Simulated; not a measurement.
Crystals of one structure type (CsCl type) and one family of elements, relaxed and computed with DFT-LDA with PAW potentials.

| crystal | K_Hill (GPa) | G_Hill (GPa) |
|---|---|---|
| ZrRu | 209 | 84.4 |
| TiFe | 226 | 99.4 |
| HfRu | 226 | 104 |
| ZrOs | 235 | 107 |
| TiRu | 249 | 117 |
| HfOs | 252 | ? |
| TiOs | 280 | 145 |

Question: Fit a straight line to ln G against ln K and predict the withheld value.

Answer: Least squares on the 6 shown rows: ln G = 1.78 × ln K + (-5.047), with a scatter of 2 %. For HfOs this gives 121. The run itself gave 126, above the line by more than the typical scatter. HfRu, the other hafnium compound, also lies above the line by a similar share, so the miss is not peculiar to HfOs.

Standing as an ambient phase not checked: ZrRu, CsCl type; TiFe, CsCl type; HfRu, CsCl type; ZrOs, CsCl type; TiRu, CsCl type; HfOs, CsCl type; TiOs, CsCl type. All cells were relaxed under the symmetry of their starts (and spin orders); stability against distortions was not tested throughout. Rows with no word on spin ran without spin polarisation. Spin–orbit coupling is left out wherever it is not named.

Potentials: the later of the program's two PAW sets.
